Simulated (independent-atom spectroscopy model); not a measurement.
## Data sheet for TiRh from an independent-atom model

Density 8.373 g/cm³ (from a cell in the Crystallography Open Database); formula mass 151 g/mol; mass fractions Ti 31.8 %, Rh 68.2 %.

**Photon attenuation.** Calculated by the mixture rule from the Elam, Ravel and Sieber tables (narrow beam).

| hν (keV) | μ/ρ (cm²/g) | half-value layer (mm) | photo (%) | coherent (%) | incoherent (%) |
| --- | --- | --- | --- | --- | --- |
| 3.45 | 1222 | 0.000678 | 99.6 | 0.4 | 0.0 |
| 5 | 666.6 | 0.00124 | 99.5 | 0.5 | 0.0 |
| 11.9 | 66.53 | 0.0124 | 97.4 | 2.5 | 0.1 |
| 17.48 | 23.23 | 0.0356 | 95.1 | 4.5 | 0.4 |
| 50 | 6.150 | 0.135 | 94.4 | 3.6 | 2.0 |
| 60.5 | 3.673 | 0.225 | 92.2 | 4.4 | 3.4 |
| 150 | 0.3879 | 2.13 | 62.5 | 8.4 | 29.0 |
| 200 | 0.2289 | 3.62 | 45.7 | 8.4 | 45.9 |
| 356 | 0.1142 | 7.25 | 17.9 | 5.6 | 76.5 |
| 661.7 | 0.07428 | 11.1 | 5.7 | 2.6 | 91.8 |

**Electron mean free paths.** Computed with TPP-2M (inelastic) and free-atom Dirac partial waves (elastic, transport); the effective attenuation length for overlayers is L = λ(1 − 0.738 ω) with albedo ω = λ/(λ + λ_tr). The TPP-2M gap parameter is set to 0, which shortens the paths if the solid is an insulator. Both formulas are extrapolated above 2 keV.

TPP-2M valence count per formula unit: 13; free-electron plasmon energy 24.5 eV.

| energy (eV) | inelastic λ (nm) | elastic (nm) | transport (nm) | albedo | attenuation length (nm) |
| --- | --- | --- | --- | --- | --- |
| 121 | 0.487 | 0.220 | 0.594 | 0.451 | 0.325 |
| 129 | 0.497 | 0.228 | 0.620 | 0.445 | 0.334 |
| 300 | 0.743 | 0.358 | 1.12 | 0.399 | 0.524 |
| 700 | 1.30 | 0.561 | 2.60 | 0.334 | 0.981 |
| 1400 | 2.18 | 0.815 | 6.10 | 0.263 | 1.76 |
| 5000 | 6.03 | 1.77 | 36.9 | 0.141 | 5.41 |
| 8000 | 8.92 | 2.44 | 76.2 | 0.105 | 8.23 |
| 10000 | 10.8 | 2.84 | 108 | 0.091 | 10.0 |

**X-ray optical constants.** Computed refractive index n = 1 − δ + iβ (Henke tables, independent atoms, no near-edge structure). The attenuation length counts photoabsorption alone, and no critical angle is given where β exceeds 0.3 δ.

```
hν (eV)          δ          β  attenuation length (μm)  critical angle (°)
  91.84  8.567e-02  2.266e-02                   0.0474                23.7
   1690  4.912e-04  8.521e-05                    0.685                1.80
   2060  3.265e-04  4.267e-05                     1.12                1.46
   6330  3.839e-05  4.753e-06                     3.28               0.502
 6403.8  3.754e-05  4.556e-06                     3.38               0.496
 6930.3  3.221e-05  3.409e-06                     4.18               0.460
   7580  2.700e-05  2.448e-06                     5.32               0.421
17479.3  4.992e-06  1.047e-07                     53.9               0.181
22162.9  3.034e-06  4.215e-08                      106               0.141
```

The total electron density is 2.24 per Å³.

**Photoelectron survey.** Simulated survey. Each area is atoms × Dirac-Hartree-Slater cross section × dipole angular factor (unpolarised light) × TPP-2M mean free path, with flat transmission and tabulated elemental binding energies, so there are no chemical shifts. The TPP-2M gap parameter is set to 0, which shortens the paths if the solid is an insulator. Listed are full shells bound by more than 14 eV, with kinetic energy above 150 eV and area above 1 % of the strongest (a doublet is listed only if both partners pass the cuts on binding and kinetic energy, and then whole if its stronger partner passes 1 %); Auger lines and the 2s levels of N, O and F are left out, and shallow levels are bands in real solids.

Conditions: photon energy 1486.7 eV, 54.7° between source and analyser.

```tsv
binding energy (eV)	assignment	relative intensity
32.6	Ti 3p	11.5
47.3	Rh 4p3/2	16.3
50.5	Rh 4p1/2	8.4
58.7	Ti 3s	6.6
81.4	Rh 4s	7.8
307.2	Rh 3d5/2	100.0
311.9	Rh 3d3/2	68.8
453.8	Ti 2p3/2	56.1
460.2	Ti 2p1/2	28.8
496.5	Rh 3p3/2	77.6
521.3	Rh 3p1/2	38.3
560.9	Ti 2s	33.3
628.1	Rh 3s	26.6
```
